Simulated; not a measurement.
A starting guess for GaCuSe₂:

```
CELL_PARAMETERS angstrom
     -2.79888     2.79888     5.51573
      2.79888    -2.79888     5.51573
      2.79888     2.79888    -5.51573
ATOMIC_POSITIONS crystal
  Cu 0.75000 0.25000 0.50000
  Cu 0.00000 0.00000 0.00000
  Ga 0.25000 0.75000 0.50000
  Ga 0.50000 0.50000 0.00000
  Se 0.13240 0.12500 0.50740
  Se 0.61760 0.62500 0.49260
  Se 0.37500 0.86760 0.99260
  Se 0.87500 0.38240 0.00740
```

### Question
What pressure and largest force component does the unnamed program at the r²SCAN level (PAW) find here?

### Answer
1.2 GPa and 0.63 eV/Å.

### Question
Cell and atoms are relaxed under the start's symmetry. What changes?

### Answer
The volume grows by 1.0 % and the energy changes by -10 meV/atom; space group I-42d. Structure at the end of this first relaxation, on a 6×6×6 k-mesh:
```
CELL_PARAMETERS angstrom
     -2.80414     2.80414     5.54874
      2.80414    -2.80414     5.54874
      2.80414     2.80414    -5.54874
ATOMIC_POSITIONS crystal
  Cu 0.75000 0.25000 0.50000
  Cu 0.00000 0.00000 0.00000
  Ga 0.25000 0.75000 0.50000
  Ga 0.50000 0.50000 0.00000
  Se 0.12134 0.12500 0.49634
  Se 0.62866 0.62500 0.50366
  Se 0.37500 0.87866 0.00366
  Se 0.87500 0.37134 0.99634
```

Symmetry was held in the r²SCAN relaxation. The run is not spin-polarised.

Potentials: the later of the program's two PAW sets.
